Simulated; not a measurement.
## Fields on a plane of GaAgSe2 (chalcopyrite)

```xyz
8
Lattice="-3.0229 3.0229 5.6329 3.0229 -3.0229 5.6329 3.0229 3.0229 -5.6329" Properties=species:S:1:pos:R:3 pbc="T T T"
Ag     0.0000     3.0229     2.8164
Ag     0.0000     0.0000     0.0000
Ga     3.0229     0.0000     2.8164
Ga     0.0000     0.0000     5.6329
Se     1.5115     1.6844    -1.4082
Se     1.5115     1.3385     4.2247
Se     4.3614     1.5115     1.4082
Se    -1.3385     1.5115     7.0411
```

The slice is a (001) plane (indices of the conventional cell) through the point (0.596, 0.625, 0.471) (fractional), spanned by u = [101] and v = [011] in vectors of this cell: u (6.05 Å) and v (6.05 Å, at 90° to u). It covers one period; positions are fractions (u, v).

Atoms on it: Se at (0.56, 0.50); Se at (0.00, 0.00).

Level of theory: PBE (plane waves to 420 eV, PAW, scalar-relativistic). k mesh 8×8×8. These are valence fields of a PAW run, semicore shells included where kept as valence: close to a nucleus they are smooth pseudo fields. GaAgSe2 was relaxed with its symmetry unable to fall. Relaxed GaAgSe2 has the space group of a phase filed in the COD or a table of measured cells, and wasn't matched to it further.

```
|xxxxx.*%@@@@@@@@@@@@%#+ xxxx|
|xxxxx-*%@@@@@@@@@@@%%#*:xxxx|
|xxxx +#%%@@@@@@@@@%%%#*= xxx|
|xxx =*#%%%%@@@@@@@%%##*+- xx|
|  -+*####%%%@@@@@%%###**+=: |
|+**#######%%%@@@%%%##******+|
|%%%%%%#####%%%%%####*****###|
|%@@@%%########**+*******##%%|
|@@@@@%%%####*=:  .-+***##%%%|
|@@@@@@%%%%#+- xxxx .=*##%%%@|
|@@@@@@@%%%*- xxxxxxx:+##%%@@|
|@@@@@@@@%%+ xxxxxxxx =#%%@@@|
|@@@@@@@@@#= xxxxxxxxx-*%%@@@|
|@@@@@@@@@#=xxxxxxxxxx:*%%@@@|
|@@@@@@@@@#= xxxxxxxxx-*%%@@@|
|@@@@@@@@%%+ xxxxxxxx =#%%@@@|
|@@@@@@@%%%*- xxxxxxx:+##%%@@|
|@@@@@@%%%%#+- xxxx .=*##%%%@|
|@@@@@%%%####*=:  .-+***##%%%|
|%@@@%%########**+*******##%%|
|%%%%%%#####%%%%%####*****###|
|+**#######%%%@@@%%%##******+|
|  -+*####%%%@@@@@%%###**+=: |
|xxx =*#%%%%@@@@@@@%%##*+- xx|
|xxxx +#%%@@@@@@@@@%%%#*= xxx|
|xxxxx-*%@@@@@@@@@@@%%#*:xxxx|
|xxxxx.*%@@@@@@@@@@@@%#+ xxxx|
|xxxxx *%@@@@@@@@@@@@%#+ xxxx|
```
Scale: ten equal steps from -3.00 (start of ' ') to 5.85 (end of '@'), in the order ' .:-=+*#%@'. Values: electrostatic potential energy of an electron, from the cell's mean, in eV. The map has 28 points along u (one character each, u = 0 at the left) and 28 along v (v = 0 in the bottom row). Points within 1 Å of a nucleus are blanked (x), as the pseudised field means little there. Values under -3 eV are set to -3. The zero, the cell's mean, hangs on the PAW cores.

```
|@%#*==-::..        .::-==*#%|
|%#*+==-::..       ..::-==+*#|
|**+==--::....     ..::--==+*|
|+===--::::..... ....::--===+|
|===---:::::........::::---==|
|----::::::::::::::::::::----|
|::::::::::::::::::::::::::::|
|::::::::::::---------:::::::|
|.....::::::---=====---:::...|
|. ....::::--===++===--:::...|
|    ...:::-==++**++==--:..  |
|     ...::-=++##%#*+=--:..  |
|      ..:--=+*%@@%#+=--:..  |
|      ..:--=+#%@@@#+==-:..  |
|      ..:--=+*%@@%#+=--:..  |
|     ...::-=++##%#*+=--:..  |
|    ...:::-==++**++==--:..  |
|  ....::::--===++===--:::...|
|.....::::::---=====---:::...|
|::::::::::::---------:::::::|
|::::::::::::::::::::::::::::|
|----::::::::::::::::::::----|
|===---:::::........::::---==|
|+===--::::..... ....::--===+|
|**+==--::....     ..::--==+*|
|%#*+==-::...      ..::-==+*#|
|@%#*==-::..        .::-==*#%|
|@@%*+=-::..        .::-=+*%@|
```
Scale: ten equal steps from -1.93 (start of ' ') to 1.66 (end of '@'), in the order ' .:-=+*#%@'. Values: log₁₀ of the valence density in e/Å³. The map has 28 points along u (one character each, u = 0 at the left) and 28 along v (v = 0 in the bottom row). The scale is logarithmic, as a density can span decades between atoms and voids.
